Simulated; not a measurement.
Here is the system:

AlN:
```xyz
2
Lattice="0.0000 2.1886 2.1886 2.1886 0.0000 2.1886 2.1886 2.1886 0.0000" Properties=species:S:1:pos:R:3 pbc="T T T"
Al     0.0000     0.0000     0.0000
N      1.0943     1.0943     1.0943
```

This is the PBEsol-relaxed structure.

Task: All from PBEsol (plane waves, PAW), unless another level is named. Estimate the Poisson's ratio.

Result: 0.25.

Task: Next, the elastic constants (relaxed ions, GPa)?

Result: C11 = 286, C12 = 158, C44 = 179.

Space group F-43m (zinc blende). The PBEsol relaxation kept the symmetry of its start.

Potentials: the earlier of the program's two PAW sets. The files were generated under PBE; for other functionals the program regenerates the frozen cores, and for LDA and PBEsol the local potential too.
